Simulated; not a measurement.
Phonons of CaClF (space group P4/nmm) at Γ, X = (0.5, 0.0, 0.0), M = (0.5, 0.5, 0.0), Z = (0.0, 0.0, 0.5).

CaClF (space group P4/nmm)

```
CELL_PARAMETERS angstrom
      3.78050     0.00000     0.00000
      0.00000     3.78050     0.00000
      0.00000     0.00000     6.63536
ATOMIC_POSITIONS crystal
  Ca 0.00000 0.50000 0.80365
  Ca 0.50000 0.00000 0.19635
  Cl 0.50000 0.00000 0.64269
  Cl 0.00000 0.50000 0.35731
  F  0.50000 0.50000 0.00000
  F  0.00000 0.00000 0.00000
```

The numbers are results of LDA (plane waves to 420 eV, PAW, scalar-relativistic), not measurements. DFPT wavenumbers on a 6×6×4 k mesh, in cm⁻¹; i marks imaginary ones, q is in fractions of the reciprocal vectors of the cell shown, and the three acoustic modes at Γ are left out. The non-analytic (LO-TO) term is not included, so polar modes at Γ have their transverse values. CaClF was relaxed with its symmetry unable to fall.

```json
[
 {"q": "Γ", "wavenumbers (cm⁻¹)": "155 (×2), 156 (×2), 178, 202 (×2), 205, 267, 269 (×2), 273, 351 (×2), 357"},
 {"q": "X = (0.5, 0.0, 0.0)", "wavenumbers (cm⁻¹)": "140 (×2), 141 (×2), 160 (×2), 165 (×2), 197 (×2), 265 (×2), 301 (×2), 310 (×2), 349 (×2)"},
 {"q": "M = (0.5, 0.5, 0.0)", "wavenumbers (cm⁻¹)": "124 (×2), 156 (×2), 181 (×2), 185 (×2), 209 (×2), 216 (×2), 263 (×2), 294 (×2), 386 (×2)"},
 {"q": "Z = (0.0, 0.0, 0.5)", "wavenumbers (cm⁻¹)": "72 (×2), 102, 105 (×2), 159, 184 (×2), 199 (×2), 233, 267, 268 (×2), 296, 351 (×2), 451"}
]
```

The structure shows no imaginary mode at these points (lowest 72 cm⁻¹ at Z = (0.0, 0.0, 0.5)); other wave vectors were not tested.

Highest mode: 451 cm⁻¹ at Z = (0.0, 0.0, 0.5).
